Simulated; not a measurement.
K2PdBr4 in space group P4/mmm (No. 123; K on 2e, Pd on 1a, Br on 4j), plane-wave PAW PBEsol, all energies at zero smearing, with the estimated change up to a 700 eV cutoff added, with one set of potentials and settings (totals compare only within such a set). Cell of 7 atoms (2 K, 1 Pd, 4 Br): -20892.728 eV.

```json
[
 {"element": "K", "reference phase": "Im-3m, 1 atoms in the cell", "E (eV/atom)": "-1516.0300"},
 {"element": "Pd", "reference phase": "Fm-3m, 1 atoms in the cell", "E (eV/atom)": "-6906.6520"},
 {"element": "Br", "reference phase": "Cmce, 4 atoms in the cell", "E (eV/atom)": "-2736.4737"}
]
```

Formation energy per atom, worked out: (-20892.728 − 2×(-1516.0300) − 1×(-6906.6520) − 4×(-2736.4737))/7 = -1.160 eV/atom (-112 kJ per mol of atoms), at 0 K, without zero-point energy or fitted corrections.

The first step of the workflow began from a Materials Project structure, measured or hypothetical; the Crystallography Open Database files this formula in space group No. 123, but the cells were not matched. Its standing as an ambient phase is unchecked. The PBEsol relaxation kept the symmetry of its start; whether a distortion lowers the energy is not shown. The run is not spin-polarised. The references are the lowest solids computed at this level, not always the standard phases.

Potentials: the later of the program's two PAW sets.
